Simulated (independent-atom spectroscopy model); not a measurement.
X-ray reflectivity of Cu / Si

Model calculation of the specular X-ray reflectivity by Parratt recursion with Névot-Croce roughness and Henke factors; no beam divergence or background; θ is the grazing angle of incidence, not 2θ. Photon energy 8047.8 eV; layers from the top.

| layer | density (g/cm³) | thickness (nm) | roughness of its top (nm) |
| --- | --- | --- | --- |
| Cu | 7.85 | 24.8 | 0.32 |
| Si | 2.33 | substrate | 0.83 |

| θ (°) | log₁₀ R |
| --- | --- |
| 0.09 | 0.00 |
| 0.13 | -0.01 |
| 0.17 | -0.01 |
| 0.21 | -0.01 |
| 0.25 | -0.02 |
| 0.29 | -0.02 |
| 0.33 | -0.04 |
| 0.37 | -0.11 |
| 0.41 | -1.22 |
| 0.45 | -0.77 |
| 0.49 | -1.27 |
| 0.53 | -1.91 |
| 0.57 | -1.38 |
| 0.61 | -1.68 |
| 0.65 | -2.64 |
| 0.69 | -2.05 |
| 0.73 | -1.94 |
| 0.77 | -2.37 |
| 0.81 | -2.98 |
| 0.85 | -2.45 |
| 0.89 | -2.39 |
| 0.93 | -2.78 |
| 0.97 | -3.27 |
| 1.01 | -2.86 |
| 1.05 | -2.77 |
| 1.09 | -3.06 |
| 1.13 | -3.50 |
| 1.17 | -3.25 |
| 1.21 | -3.11 |
| 1.25 | -3.30 |
| 1.29 | -3.67 |
| 1.33 | -3.60 |
| 1.37 | -3.44 |
| 1.41 | -3.53 |
| 1.45 | -3.82 |
| 1.49 | -3.89 |
| 1.53 | -3.75 |
| 1.57 | -3.77 |
| 1.61 | -3.97 |
| 1.65 | -4.12 |

The reflectivity stays below one half from 0.41° on. Away from its ends the grid shows 8 minima deeper than 0.02 in log₁₀ R, and log₁₀ R is -4.1 at 1.65°.
